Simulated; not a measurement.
TiS2:
```
CELL_PARAMETERS angstrom
      3.41480     0.00000     0.00000
     -1.70740     2.95731     0.00000
      0.00000     0.00000     5.78908
ATOMIC_POSITIONS crystal
  Ti 0.00000 0.00000 0.00000
  S  0.33333 0.66667 0.24213
  S  0.66667 0.33333 0.75787
```

Relaxed with r²SCAN+D4.

Q: Decompose the optical modes at the zone centre into irreducible representations, and say which are infrared and Raman allowed.

A: Point group -3m: Γ_opt = A1g + A2u + Eg + Eu. Infrared: A2u, Eu. Raman: A1g, Eg.

Q: Assign frequencies (DFPT, DFT-r²SCAN+D4 with PAW potentials; without the LO–TO term).

A: Eu 100, Eg 250, A1g 342, A2u 377 cm⁻¹.

Space group P-3m1 (CdI2 type). Symmetry was held in the r²SCAN+D4 relaxation; phonons on a q-mesh show no instability. No spin polarisation was allowed.

Potentials: the later of the program's two PAW sets.
